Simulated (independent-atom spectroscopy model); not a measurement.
**X-ray reflectivity of Sn / BN / SiC / NbN / Al₂O₃**

Simulated: specular X-ray reflectivity by Parratt recursion with Névot-Croce roughness and Henke factors; no beam divergence or background; θ is the grazing angle of incidence, not 2θ. Photon energy 10000 eV; layers from the top.

| layer | density (g/cm³) | thickness (nm) | roughness of its top (nm) |
| --- | --- | --- | --- |
| Sn | 6.27 | 42.5 | 0.11 |
| BN | 2.06 | 42.2 | 0.5 |
| SiC | 2.8 | 6.02 | 0.77 |
| NbN | 8.24 | 2.7 | 0.9 |
| Al₂O₃ | 3.95 | substrate | 0.28 |

(θ (°), log₁₀ R): (0.060, -0.02), (0.070, -0.02), (0.080, -0.02), (0.090, -0.02), (0.100, -0.03), (0.110, -0.03), (0.120, -0.03), (0.130, -0.04), (0.140, -0.04), (0.150, -0.04), (0.160, -0.05), (0.170, -0.05), (0.180, -0.06), (0.190, -0.07), (0.200, -0.07), (0.210, -0.08), (0.220, -0.09), (0.230, -0.11), (0.240, -0.13), (0.250, -0.16), (0.260, -0.22), (0.270, -0.36), (0.280, -0.56), (0.290, -0.70), (0.300, -0.71), (0.310, -0.96), (0.320, -1.41), (0.330, -0.90), (0.340, -1.11), (0.350, -1.36), (0.360, -1.23), (0.370, -2.02), (0.380, -1.51), (0.390, -1.15), (0.400, -1.48), (0.410, -1.92), (0.420, -1.54), (0.430, -2.01), (0.440, -2.27), (0.450, -1.45)

The reflectivity stays below one half from 0.27° on. Away from its ends the grid shows 5 minima deeper than 0.02 in log₁₀ R, and log₁₀ R is -1.4 at 0.45°. Above the critical angle this step would barely resolve the fastest fringes.
